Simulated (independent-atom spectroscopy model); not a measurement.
# X-ray reflectivity of NiO / MgO

Simulated: specular X-ray reflectivity by Parratt recursion with Névot-Croce roughness and Henke factors; no beam divergence or background; θ is the grazing angle of incidence, not 2θ. Photon energy 8047.8 eV; layers from the top.

```
layer  density (g/cm³)  thickness (nm)  roughness of its top (nm)
  NiO             5.68            47.7                       0.63
  MgO             3.58       substrate                       0.11
```

| θ (°) | log₁₀ R |
| --- | --- |
| 0.07 | 0.00 |
| 0.09 | 0.00 |
| 0.11 | -0.01 |
| 0.13 | -0.01 |
| 0.15 | -0.01 |
| 0.17 | -0.01 |
| 0.19 | -0.01 |
| 0.21 | -0.01 |
| 0.23 | -0.01 |
| 0.25 | -0.02 |
| 0.27 | -0.02 |
| 0.29 | -0.03 |
| 0.31 | -0.05 |
| 0.33 | -0.24 |
| 0.35 | -0.51 |
| 0.37 | -1.15 |
| 0.39 | -0.97 |
| 0.41 | -1.14 |
| 0.43 | -1.72 |
| 0.45 | -1.35 |
| 0.47 | -1.49 |
| 0.49 | -2.05 |
| 0.51 | -1.81 |
| 0.53 | -1.70 |
| 0.55 | -2.05 |
| 0.57 | -2.41 |
| 0.59 | -2.05 |
| 0.61 | -2.04 |
| 0.63 | -2.44 |
| 0.65 | -2.69 |
| 0.67 | -2.33 |
| 0.69 | -2.32 |
| 0.71 | -2.70 |
| 0.73 | -3.00 |
| 0.75 | -2.62 |
| 0.77 | -2.55 |
| 0.79 | -2.87 |
| 0.81 | -3.30 |
| 0.83 | -2.93 |
| 0.85 | -2.77 |

The reflectivity stays below one half from 0.35° on. Away from its ends the grid shows 7 minima deeper than 0.02 in log₁₀ R, and log₁₀ R is -2.8 at 0.85°.
